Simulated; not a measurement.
## Phases of MgSe at 37 GPa

Structure types of MgSe are relaxed in primitive cells with their symmetry kept at 37 GPa, on PAW files; LAPW relaxes the small cells further and takes the PAW cell for the others (marked *). The enthalpy is E + pV at zero temperature, without zero-point motion. Only the types listed were tried, and differences under about 5 meV/atom are mesh noise. The real phase may be another.

Level of theory: DFT with PBEsol, scalar-relativistic, in the program; Fermi–Dirac smearing of 0.1 eV, no spin polarisation. LAPW: all electrons, basis error target 0.5 meV/atom; PAW: frozen-core files, cutoff 420 eV.

k meshes: rocksalt 14×14×14, CsCl 14×14×14, zincblende 12×12×12, anti NiAs 11×11×6, wurtzite 9×9×5.

The PAW files were made under PBE.

**Question.** Which type is lowest in enthalpy, and by how much?

**Answer.** rocksalt, 365 meV/atom below anti NiAs. The whole table:

```
start type               ends as          a, b, c (Å)  V (Å³/atom)  H − H(lowest), LAPW (meV/atom)  same, PAW
  rocksalt       rocksalt, Fm-3m  4.922, 4.922, 4.922        14.91                             0.0        0.0
      CsCl           CsCl, Pm-3m  3.068, 3.068, 3.068        14.44                           436.2      436.1
zincblende     zincblende, F-43m  5.250, 5.250, 5.250        18.09                           993.5      994.3
anti NiAs*   anti NiAs, P6_3/mmc  3.323, 3.323, 6.378        15.25                           364.6      364.5
 wurtzite*  flat h-MgO, P6_3/mmc  4.011, 4.011, 4.921        17.14                           730.2      730.5
```

**Question.** Split the lead of rocksalt over anti NiAs into energy and pV.

**Answer.** For anti NiAs less rocksalt: ΔE = +284.9 meV/atom, and p·ΔV = 37 GPa × +0.3451 Å³ × 6.242 meV/(GPa·Å³) = +79.7 meV/atom, together 364.6 meV/atom. rocksalt wins on both counts.

Time and hardware: 10 timed runs behind this (inputs of 2 to 4 atoms) took 7.4 s to 1.9 min of wall time each (median 30 s), on one thread of Arm Neoverse V2. Launch command: `dft run input.yaml --threads 1 --pin off --max-ram 3584MiB --backend cpu --events-out ev --progress --plain --runs-dir out`. The hosts were shared, so the times are rough. The program was a development build.
